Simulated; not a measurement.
Relaxed-ion elastic tensor of GaAs in space group Pa-3 (No. 205; Ga on 8c, As on 8c) in GPa (Voigt order), DFT-PBEsol with PAW potentials; density 5.78 g/cm³, 20.78 Å³ per atom.

|  | 1 | 2 | 3 | 4 | 5 | 6 |
|---|---|---|---|---|---|---|
| 1 | 123 | 39.0 | 39.0 | 0.0 | 0.0 | 0.0 |
| 2 | 39.0 | 123 | 39.0 | 0.0 | 0.0 | 0.0 |
| 3 | 39.0 | 39.0 | 123 | 0.0 | 0.0 | 0.0 |
| 4 | 0.0 | 0.0 | 0.0 | 45.3 | 0.0 | 0.0 |
| 5 | 0.0 | 0.0 | 0.0 | 0.0 | 45.3 | 0.0 |
| 6 | 0.0 | 0.0 | 0.0 | 0.0 | 0.0 | 45.3 |

### Question
Is the crystal mechanically stable?

### Answer
Yes: the smallest eigenvalue of C is 45.3 GPa.

### Question
Work out the Voigt, Reuss and Hill averages.

### Answer
K_V = 67.1, K_R = 67.1, K_H = 67.1; G_V = 44.1, G_R = 44.0, G_H = 44.1 GPa.

### Question
Give Young's modulus, Poisson's ratio, Pugh's ratio and the universal anisotropy index.

### Answer
E = 9KG/(3K + G) = 108 GPa; ν = 0.23; K/G = 1.52 (brittle by the Pugh limit of 1.75); A_U = 5G_V/G_R + K_V/K_R − 6 = 0.01.

### Question
Estimate the sound speeds and the Debye temperature.

### Answer
v_l = √((K + 4G/3)/ρ) = 4670 m/s, v_t = √(G/ρ) = 2760 m/s, mean 3060 m/s; Θ = (h/k)(3n/4πV)^(1/3) v_m = 331 K.

### Question
Give the Zener ratio and Young's modulus along [100], [110] and [111].

### Answer
A = 2C44/(C11 − C12) = 1.07; 1/E = S11 − 2(S11 − S12 − S44/2)Γ with Γ = 0, 1/4, 1/3 gives 105, 109, 111 GPa.

The first step of the workflow began from a Materials Project structure, measured or hypothetical; the Crystallography Open Database copy checked does not list it. It is not the phase usual at ambient conditions (space group No. 216). Symmetry was held in the PBEsol relaxation; whether a distortion lowers the energy is not shown. As this level gives no gap, shear constants depend on the k-mesh and smearing (Fermi–Dirac, 0.1 eV here).

Potentials: the earlier of the program's two PAW sets. The files were generated under PBE; for other functionals the program regenerates the frozen cores, and for LDA and PBEsol the local potential too.
